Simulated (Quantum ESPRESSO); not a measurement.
```yaml
crystal:
  lattice:
    - [3.17229, 0.00000, 0.00000]
    - [0.00000, 3.17229, 0.00000]
    - [0.00000, 0.00000, 4.33536]
  atoms:
    - { symbol: Al, position: [0.50000, 0.50000, 0.50000] }
    - { symbol: Ga, position: [0.00000, 0.00000, 0.00000] }
    - { symbol: N, position: [0.50000, 0.00000, 0.73802] }
    - { symbol: N, position: [0.00000, 0.50000, 0.26198] }
```
The cell was made here from a computed Materials Project entry: strained by -2 % along the unique axis and by +1 % across it, atoms relaxed (PBE without dispersion, pw.x of a modified build of Quantum ESPRESSO, symmetry kept). The parent is AlGaN2 in P-4m2; whether this form has been observed was not checked. Stability against distortions was not tested.

A lattice sum over point charges, one formal value an element (Al +3, Ga +3, N -3), with no Sternheimer factor, costs far less than a self-consistent run. Taken along the main axis of each site's self-consistent tensor, it gives:

```tsv
site	V along that axis, point charges (a.u.)
Al (atom 1)	0.028
```

Q: How do the values of the PAW reconstruction of the field gradient on a scalar-relativistic PBE ground state (Quantum ESPRESSO, JTH datasets) compare?

A: 
```
site  Vzz, PAW (a.u.)  PAW over point charges
----  ---------------  ----------------------
Al              0.080                     2.8
```
  Cores are frozen. Against all-electron runs on small test molecules, this scheme's |Vzz| missed by −7 % on Al, under 1 % on N. Where η passes 0.9 the sign of Vzz means little.
